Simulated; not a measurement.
**SrCaLaBiO6: Field gradients at the nuclei**

The cell is a Materials Project structure (computed, not necessarily an observed phase) whose atoms were relaxed with PBE, the cell held.

```
CELL_PARAMETERS angstrom
5.90678 0.00000 0.00000
0.00000 6.12880 0.00000
-5.89446 0.00000 8.51657
ATOMIC_POSITIONS crystal
Sr 0.76366 0.79637 0.75132
Sr 0.76366 0.20363 0.25132
Ca 0.49953 0.75417 0.00105
Ca 0.49953 0.24583 0.50105
La 0.23582 0.30708 0.75449
La 0.23582 0.69292 0.25449
Bi 0.99989 0.24710 0.00065
Bi 0.99989 0.75290 0.50065
O 0.89279 0.95152 0.06585
O 0.12942 0.47532 0.43180
O 0.12942 0.52468 0.93180
O 0.89279 0.04848 0.56585
O 0.76624 0.44499 0.05216
O 0.23496 0.93539 0.44030
O 0.23496 0.06461 0.94030
O 0.76624 0.55501 0.55216
O 0.34045 0.69389 0.73759
O 0.63722 0.20224 0.76476
O 0.63722 0.79776 0.26476
O 0.34045 0.30611 0.23759
```

Sites (sets of like atoms) are named by element and the number of their first atom in this list.

Method: Kohn–Sham DFT, PBE, plane waves and PAW, scalar-relativistic, 420 eV cutoff, Γ-centred 5×4×3 k-points, Fermi–Dirac smearing 0.02 eV.

V_zz is the principal component of the electric field gradient with the largest magnitude, η = (V_xx − V_yy)/V_zz and C_Q = eQV_zz/h.

⁸⁷Sr: I = 9/2, Q = 305.0 mb; Ca-43: I = 7/2, Q = -40.80 mb; La-139: I = 7/2, Q = 206.0 mb; Bi-209: I = 9/2, Q = -516.0 mb; ¹⁷O: I = 5/2, Q = -25.58 mb. Nuclear quadrupole moments: year-2017 set (Pyykkö).

Problem. Give the quadrupolar parameters of the distinct sites.

Solution. 

```json
{"site": "Sr", "atoms (order as listed)": "1, 2", "first shell": "8 O at 2.50–3.07 Å", "V_xx, V_yy, V_zz (10²¹ V/m²)": "1.94, 3.94, -5.88", "η": "0.34", "C_Q (MHz)": "-43.3"}
{"site": "Ca", "atoms (order as listed)": "3, 4", "first shell": "6 O at 2.31–2.38 Å", "V_xx, V_yy, V_zz (10²¹ V/m²)": "-0.11, -0.88, 0.99", "η": "0.78", "C_Q (MHz)": "-0.977"}
{"site": "La", "atoms (order as listed)": "5, 6", "first shell": "6 O at 2.40–2.79 Å; also 2 O at 3.01–3.20 Å", "V_xx, V_yy, V_zz (10²¹ V/m²)": "1.54, 11.64, -13.17", "η": "0.77", "C_Q (MHz)": "-65.6"}
{"site": "Bi", "atoms (order as listed)": "7, 8", "first shell": "6 O at 2.12–2.16 Å", "V_xx, V_yy, V_zz (10²¹ V/m²)": "0.44, 5.11, -5.56", "η": "0.84", "C_Q (MHz)": "69.3"}
{"site": "O9", "atoms (order as listed)": "9, 12", "first shell": "1 Bi at 2.15 Å, 1 Ca at 2.35 Å, 1 La at 2.43 Å; also 2 Sr at 2.89–3.04 Å", "V_xx, V_yy, V_zz (10²¹ V/m²)": "-3.68, -5.45, 9.12", "η": "0.19", "C_Q (MHz)": "-5.64"}
{"site": "O10", "atoms (order as listed)": "10, 11", "first shell": "1 Bi at 2.15 Å, 1 Ca at 2.34 Å, 1 Sr at 2.52 Å, 1 La at 2.62 Å; also 1 La at 3.20 Å", "V_xx, V_yy, V_zz (10²¹ V/m²)": "-2.70, -5.69, 8.39", "η": "0.36", "C_Q (MHz)": "-5.19"}
{"site": "O13", "atoms (order as listed)": "13, 16", "first shell": "1 Bi at 2.12 Å, 1 Ca at 2.32 Å; also 1 Sr at 2.55 Å, 2 La at 2.79–3.01 Å", "V_xx, V_yy, V_zz (10²¹ V/m²)": "-2.89, -5.97, 8.86", "η": "0.35", "C_Q (MHz)": "-5.48"}
{"site": "O14", "atoms (order as listed)": "14, 15", "first shell": "1 Bi at 2.13 Å, 1 Ca at 2.31 Å, 1 La at 2.43 Å; also 2 Sr at 2.84–3.07 Å", "V_xx, V_yy, V_zz (10²¹ V/m²)": "-3.69, -5.03, 8.72", "η": "0.15", "C_Q (MHz)": "-5.40"}
{"site": "O17", "atoms (order as listed)": "17, 20", "first shell": "1 Bi at 2.14 Å, 1 Ca at 2.36 Å, 1 La at 2.48 Å, 1 Sr at 2.50 Å", "V_xx, V_yy, V_zz (10²¹ V/m²)": "-4.03, -4.99, 9.01", "η": "0.11", "C_Q (MHz)": "-5.58"}
{"site": "O18", "atoms (order as listed)": "18, 19", "first shell": "1 Bi at 2.16 Å, 1 Ca at 2.38 Å, 1 La at 2.40 Å, 1 Sr at 2.62 Å", "V_xx, V_yy, V_zz (10²¹ V/m²)": "-4.03, -4.62, 8.65", "η": "0.07", "C_Q (MHz)": "-5.35"}
```

At O9, O10, O14, O17 and O18 V_zz points along its shortest bond, to Bi (within 4°) in each case. At O13 V_zz points along the shorter of its two bonds, to Bi (within 2°).

Spin–orbit coupling is left out, which by the program's warning shifts gradients at and beside heavy atoms such as Bi by some per cent, and by up to a factor of two.

Time and hardware: the run behind this (20 atoms in its input) needed 6.1 min of wall time on 2 threads of Intel Xeon at 2.5 GHz (Skylake/Cascade Lake), with a peak memory of 1.2 GiB. Command: `dft run input.yaml --threads 2 --pin off --max-ram 5120MiB --backend cpu --events-out ev --progress --plain --runs-dir out`. The host was shared, and the program was a development build.
